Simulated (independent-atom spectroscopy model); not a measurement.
## Angle-resolved photoemission from 0.52 nm TiN on SrTiO₃

Simulated: angle-resolved photoelectron peak ratio of a uniform film on a substrate, with effective attenuation lengths from TPP-2M inelastic mean free paths (nominal band gaps) corrected for elastic scattering by the single-scattering albedo, Dirac-Hartree-Slater cross sections, magic-angle geometry in the dipole approximation. Angles are from the surface normal. Film TiN (4.87 g/cm³) on SrTiO₃ (5.12 g/cm³), photon energy 9251.7 eV, peaks N 1s (film) and Sr 2s (substrate).

Attenuation lengths: 11.1 nm for the film peak in the film, 9.05 nm for the substrate peak in the film and 9.01 nm in the substrate.

The ratio is R = R∞·[1 − exp(−d/(L_f cos θ))]/exp(−d/(L_s cos θ)), with L_f and L_s the first two lengths and R∞ = 0.08808 the ratio of the bulk signals, which holds the third.

| emission angle (°) | film/substrate ratio |
| --- | --- |
| 0 | 0.00428 |
| 10 | 0.00435 |
| 20 | 0.00457 |
| 30 | 0.00497 |
| 40 | 0.00565 |
| 45 | 0.00614 |
| 50 | 0.00679 |
| 55 | 0.00766 |
